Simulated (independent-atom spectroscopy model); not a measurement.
Model calculation of the specular X-ray reflectivity by Parratt recursion with Névot-Croce roughness and Henke factors; no beam divergence or background; θ is the grazing angle of incidence, not 2θ. Photon energy 10000 eV (λ = 1.2398 Å).

Q: A film of HfO₂ lies on SrTiO₃ (density 5.12 g/cm³, roughness 0.47 nm). What thickness, density and surface roughness give this curve?

(θ (°), log₁₀ R): (0.080, -0.03), (0.110, -0.04), (0.140, -0.06), (0.170, -0.08), (0.200, -0.10), (0.230, -0.13), (0.260, -0.19), (0.290, -0.32), (0.320, -0.71), (0.350, -1.02), (0.380, -1.22), (0.410, -1.69), (0.440, -1.69), (0.470, -1.75), (0.500, -2.15), (0.530, -2.39), (0.560, -2.23), (0.590, -2.33), (0.620, -2.76), (0.650, -2.96), (0.680, -2.73), (0.710, -2.79), (0.740, -3.20), (0.770, -3.55), (0.800, -3.24), (0.830, -3.19), (0.860, -3.51), (0.890, -4.10), (0.920, -3.80), (0.950, -3.59), (0.980, -3.77), (1.010, -4.40), (1.040, -4.52), (1.070, -4.06), (1.100, -4.06), (1.130, -4.50), (1.160, -5.44), (1.190, -4.65), (1.220, -4.42), (1.250, -4.63)

A: The curve was made with thickness 25.5 nm, density 8.86 g/cm³ and roughness 0.8 nm. In a fit the fringe spacing fixes the thickness, the fringe contrast, and the critical angle where the film's is the higher one, the density, and the decay at high angle the roughness. Three successive clear minima on this grid, from 0.89° to 1.16°, give λ/(2Δsin θ) ≈ 26 nm without a refraction correction.
